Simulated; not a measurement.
YN (rock salt, Fm-3m), a = b = c = 4.9060 Å, α = β = γ = 90.00°; the cell used has 2 atoms.

This is the PBE-relaxed structure.

Problem. All from plane-wave PAW PBE, unless another level is named. Give the Bader charges.

Solution. N -1.89, Y +1.89 e.

The PBE relaxation kept the symmetry of its start. The run is not spin-polarised.

Potentials: the later of the program's two PAW sets.
